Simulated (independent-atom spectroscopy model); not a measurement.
## Angle-resolved photoemission from 1.5 nm Ag on Al₂O₃

Simulated: angle-resolved photoelectron peak ratio of a uniform film on a substrate, with effective attenuation lengths from TPP-2M inelastic mean free paths (nominal band gaps) corrected for elastic scattering by the single-scattering albedo, Dirac-Hartree-Slater cross sections, magic-angle geometry in the dipole approximation. Angles are from the surface normal. Film Ag (9.78 g/cm³) on Al₂O₃ (3.95 g/cm³), photon energy 1253.6 eV, peaks Ag 3d5/2 (film) and O 1s (substrate).

Attenuation lengths: 1.07 nm for the film peak in the film, 0.912 nm for the substrate peak in the film and 1.62 nm in the substrate.

The ratio is R = R∞·[1 − exp(−d/(L_f cos θ))]/exp(−d/(L_s cos θ)), with L_f and L_s the first two lengths and R∞ = 1.916 the ratio of the bulk signals, which holds the third.

```csv
emission angle (°),film/substrate ratio
0,7.47
10,7.71
20,8.53
30,10.2
40,13.7
45,16.9
50,21.9
55,30.7
```
